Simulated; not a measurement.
The relaxed structure here is a generated cell of Be: the first start was made by placing the elements on the sites of a structure type, and the end was not matched to a known phase here, so it may be hypothetical. Known forms of Be include space group No. 194.

One stationary structure of Be. Space group Fm-3m (No. 225), fcc (Cu type). All values below come from PBEsol (plane waves to 420 eV, PAW, scalar-relativistic).

```cif
data_Be
_chemical_formula_sum 'Be1'
_space_group_name_H-M_alt 'P 1'
_space_group_IT_number 1
_cell_length_a 2.22545
_cell_length_b 2.22545
_cell_length_c 2.22545
_cell_angle_alpha 60.000
_cell_angle_beta 60.000
_cell_angle_gamma 60.000
loop_
_space_group_symop_operation_xyz
  'x, y, z'
loop_
_atom_site_label
_atom_site_type_symbol
_atom_site_fract_x
_atom_site_fract_y
_atom_site_fract_z
_atom_site_occupancy
Be1 Be 0.00000 0.00000 0.00000 1
```

```json
{
 "volume_per_atom": "7.79 Å³",
 "band_gap": "no gap (metallic)",
 "Density of states at the Fermi level": "about 0.13 states/eV/atom (0.05 eV Fermi–Dirac broadening, 25×25×25 k-mesh)",
 "shortest_distances": "Be–Be 2.23 Å",
 "k-mesh": "25×25×25"
}
```

No spin polarisation in the result.

The run could not lose the symmetry of its start, so the end can be a saddle point.

It was reached from a disturbed copy of a P6/mmm (No. 191) cell (AFLOW prototype A_hP1_191_a (A_f, as in Sn)), against which it lies -0.45 eV/atom.
